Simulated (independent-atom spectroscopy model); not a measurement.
Calculated: angle-resolved photoelectron peak ratio of a uniform film on a substrate, with effective attenuation lengths from TPP-2M inelastic mean free paths (nominal band gaps) corrected for elastic scattering by the single-scattering albedo, Dirac-Hartree-Slater cross sections, magic-angle geometry in the dipole approximation. Angles are from the surface normal. Film CaF₂ (3.07 g/cm³) on SrTiO₃ (5.12 g/cm³), photon energy 1486.7 eV, peaks F 1s (film) and O 1s (substrate).

Attenuation lengths: 2.10 nm for the film peak in the film, 2.45 nm for the substrate peak in the film and 1.58 nm in the substrate.

Problem. The model is R = R∞·[1 − exp(−d/(L_f cos θ))]/exp(−d/(L_s cos θ)), with L_f and L_s the lengths of the film and substrate peaks in the film, and R∞ = 1.898 the ratio of the two bulk signals. How thick is the film?

| emission angle (°) | film/substrate ratio |
| --- | --- |
| 0 | 2.83 |
| 10 | 2.89 |
| 20 | 3.09 |
| 30 | 3.50 |
| 40 | 4.24 |
| 45 | 4.83 |
| 50 | 5.69 |
| 55 | 6.99 |

Solution. d = 2.1 nm. At normal emission 1 − exp(−d/L_f) = 0.631 and exp(−d/L_s) = 0.424, which gives R ≈ 2.83.
